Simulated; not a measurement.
GdAl₃:
```yaml
crystal:
  lattice:
    - [6.35625, 0.00000, 0.00000]
    - [-3.17812, 5.50467, 0.00000]
    - [0.00000, 0.00000, 4.54758]
  atoms:
    - { symbol: Gd, position: [0.66667, 0.33333, 0.00000] }
    - { symbol: Gd, position: [0.33333, 0.66667, 0.50000] }
    - { symbol: Al, position: [0.85578, 0.14422, 0.50000] }
    - { symbol: Al, position: [0.14422, 0.85578, 0.00000] }
    - { symbol: Al, position: [0.71155, 0.85578, 0.00000] }
    - { symbol: Al, position: [0.28845, 0.14422, 0.50000] }
    - { symbol: Al, position: [0.85578, 0.71155, 0.50000] }
    - { symbol: Al, position: [0.14422, 0.28845, 0.00000] }
```

Relaxed with r²SCAN. The run started spin-polarised and ended antiferromagnetic, with the two Gd moments opposed.

**Question.** Which orbitals make up the states near the Fermi level in DFT-r²SCAN with PAW potentials?

**Answer.** Within 0.5 eV of the Fermi level: Al 3p 48 %, Gd 5d 38 %, Al 3s 8 %. Projections are on Löwdin-orthogonalised atomic valence shells; empty p or d shells of many metals are not among them.

**Question.** Tabulate the density of states.

**Answer.** States/eV per cell of 8 atoms, in 0.25 eV bins, energy from the Fermi level.

| E (eV) | total | Gd 4f | Al 3p | Gd 5d |
|---|---|---|---|---|
| -7.85 | 0.55 | 0.00 | 0.30 | 0.04 |
| -7.60 | 0.53 | 0.00 | 0.30 | 0.04 |
| -7.35 | 1.15 | 0.00 | 0.56 | 0.06 |
| -7.10 | 1.77 | 0.00 | 0.84 | 0.09 |
| -6.85 | 1.78 | 0.01 | 0.87 | 0.12 |
| -6.60 | 1.70 | 0.01 | 0.81 | 0.12 |
| -6.35 | 1.35 | 0.01 | 0.62 | 0.09 |
| -6.10 | 2.78 | 0.03 | 1.31 | 0.20 |
| -5.85 | 3.24 | 0.06 | 1.34 | 0.33 |
| -5.60 | 2.17 | 0.14 | 0.91 | 0.24 |
| -5.35 | 3.28 | 0.83 | 1.12 | 0.32 |
| -5.10 | 55.06 | 53.34 | 0.80 | 0.24 |
| -4.85 | 2.62 | 0.98 | 0.73 | 0.26 |
| -4.60 | 2.47 | 0.22 | 1.07 | 0.37 |
| -4.35 | 2.83 | 0.09 | 1.24 | 0.55 |
| -4.10 | 2.96 | 0.05 | 1.28 | 0.66 |
| -3.85 | 2.79 | 0.04 | 1.29 | 0.62 |
| -3.60 | 1.86 | 0.02 | 0.98 | 0.39 |
| -3.35 | 2.23 | 0.02 | 1.32 | 0.41 |
| -3.10 | 3.53 | 0.03 | 2.04 | 0.69 |
| -2.85 | 3.17 | 0.02 | 1.83 | 0.67 |
| -2.60 | 2.70 | 0.02 | 1.56 | 0.62 |
| -2.35 | 4.18 | 0.02 | 2.61 | 0.96 |
| -2.10 | 4.65 | 0.02 | 3.02 | 1.10 |
| -1.85 | 4.13 | 0.02 | 2.56 | 1.13 |
| -1.60 | 5.70 | 0.03 | 3.14 | 2.07 |
| -1.35 | 4.72 | 0.03 | 2.44 | 1.77 |
| -1.10 | 4.86 | 0.04 | 2.61 | 1.62 |
| -0.85 | 4.39 | 0.04 | 2.35 | 1.59 |
| -0.60 | 3.67 | 0.05 | 1.91 | 1.30 |
| -0.35 | 3.10 | 0.06 | 1.54 | 1.10 |
| -0.10 | 2.62 | 0.07 | 1.27 | 1.00 |
| 0.15 | 2.54 | 0.08 | 1.18 | 1.03 |
| 0.40 | 1.21 | 0.06 | 0.54 | 0.45 |
| 0.65 | 1.25 | 0.10 | 0.51 | 0.40 |
| 0.90 | 2.50 | 0.29 | 0.92 | 0.87 |
| 1.15 | 5.05 | 1.00 | 1.66 | 1.42 |
| 1.40 | 6.41 | 1.98 | 1.74 | 1.51 |
| 1.65 | 8.55 | 4.36 | 1.65 | 1.48 |
| 1.90 | 24.00 | 19.87 | 1.38 | 1.59 |
| 2.15 | 18.93 | 16.14 | 0.63 | 1.48 |
| 2.40 | 12.06 | 6.19 | 1.43 | 2.74 |
| 2.65 | 6.88 | 2.07 | 1.26 | 2.00 |
| 2.90 | 5.89 | 0.93 | 1.25 | 2.19 |
| 3.15 | 5.96 | 0.62 | 1.49 | 2.15 |
| 3.40 | 6.24 | 0.38 | 1.66 | 2.41 |
| 3.65 | 5.91 | 0.26 | 1.76 | 2.30 |
| 3.90 | 7.07 | 0.23 | 2.31 | 2.69 |
| 4.15 | 6.32 | 0.13 | 2.04 | 2.43 |
| 4.40 | 5.43 | 0.09 | 1.82 | 1.92 |
| 4.65 | 5.34 | 0.09 | 1.88 | 1.63 |

Space group P6_3/mmc. The workflow started from a Materials Project entry (that database holds measured and hypothetical structures alike); the Crystallography Open Database copy checked does not list it. Its standing as an ambient phase is unchecked. The r²SCAN relaxation kept the symmetry of its start, as lowered by the spin order; whether a distortion lowers the energy is not shown. Magnetic state: antiferromagnetic, chosen from 5 collinear starts compared on coarse meshes (ties went to the first, and starts can fall back to one state), not a proven ground state. Caveat: open 4f shells can settle in a state that is not the lowest. Other orbital occupations within this spin state were not tried. No Hubbard U is applied. Scalar-relativistic: spin–orbit coupling is off unless named, which matters more the heavier the elements.

Potentials: the later of the program's two PAW sets.
